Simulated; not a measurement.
# What hybrid functionals make of ThSiPt

```xyz
6
Lattice="-1.9968 2.1008 7.6550 1.9968 -2.1008 7.6550 1.9968 2.1008 -7.6550" Properties=species:S:1:pos:R:3 pbc="T T T"
Pt    1.9968    1.0504    6.7943
Pt    0.0000    1.0504    0.8606
Si    1.9968    1.0504    4.4215
Si    0.0000    1.0504    3.2335
Th    1.9968    1.0504   -1.9637
Th    0.0000    1.0504    9.6187
```

All runs: unnamed code, plane waves and PAW, scalar-relativistic (no spin–orbit coupling), 6×6×6 k-mesh, Gaussian smearing of 0.05 eV, no spin polarisation. Semilocal reference PBE: gap zero (metallic on this mesh), pressure 0.2 GPa. The hybrids carry no U.

(1) What gap and pressure does HISS give at this geometry?

(2) And the other functionals?

Answers

(1) Gap zero (metallic on this mesh), pressure -1.9 GPa.

(2) 
```tsv
functional	gap	pressure (GPa)	cutoff (eV)	core-seconds
PBE0-type hybrid with an exact-exchange fraction of 0.35	zero (metallic on this mesh)	-2.3	420	2000
HSE06-type hybrid with an exact-exchange fraction of 0.45 and a screening parameter of 0.3 Å⁻¹	zero (metallic on this mesh)	-2.9	420	1100
HISS	zero (metallic on this mesh)	-1.9	420	1100
HSE06-type hybrid with an exact-exchange fraction of 0.45 and a screening parameter of 0.5 Å⁻¹	zero (metallic on this mesh)	-2.1	420	960
```

On shared hosts the hybrid runs at the reference's cutoff took roughly 35 to 75 times the core time of the semilocal one on the same mesh, with some more bands.

Caveats: core times come from shared hosts and scatter; exact exchange suits metals badly: it thins the states at the Fermi level; filled bands differ between k-points; gaps are read on a coarse mesh; stress loosely converged; the mesh of this hybrid run is coarse for a metal; the structure was taken from the Materials Project database, whose cells are computed, and wasn't matched to a measured crystal.

Hardware for the timed runs behind this: 8 threads of Arm Neoverse V1. The machines were shared with other jobs. The program was a development build.
